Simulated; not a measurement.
Q: Each is relaxed and computed with plane-wave PAW r²SCAN. Which is the only one with a gap?
A. ZrGeIr, Pnma (Zr on 4c, Ge on 4c, Ir on 4c)
B. ZrSe3, P2_1/m (Zr on 2e, Se on 2e, Se on 2e, Se on 2e)
C. Zr5Ge3, P6_3/mcm (Zr on 6g, Zr on 4d, Ge on 6g)
D. ZrCuGe2, P4/nmm (Zr on 2c, Cu on 2b, Ge on 2a, Ge on 2c)

A: B, ZrSe3, P2_1/m (Zr on 2e, Se on 2e, Se on 2e, Se on 2e). ZrSe3: gap 0.81 eV (indirect); ZrCuGe2: metal; ZrGeIr: metal; Zr5Ge3: metal. Standing as an ambient phase not checked: ZrSe3, P2_1/m (Zr on 2e, Se on 2e, Se on 2e, Se on 2e); ZrCuGe2, P4/nmm (Zr on 2c, Cu on 2b, Ge on 2a, Ge on 2c); ZrGeIr, Pnma (Zr on 4c, Ge on 4c, Ir on 4c); Zr5Ge3, P6_3/mcm (Zr on 6g, Zr on 4d, Ge on 6g). Weakly bound layers, chains or molecules computed without a dispersion correction, so cells and soft constants are ill determined: ZrSe3, P2_1/m (Zr on 2e, Se on 2e, Se on 2e, Se on 2e). All cells were relaxed under the symmetry of their starts (and spin orders); stability against distortions was not tested throughout. Rows with no word on spin ran without spin polarisation. Spin–orbit coupling is left out wherever it is not named.

Potentials: the later of the program's two PAW sets.
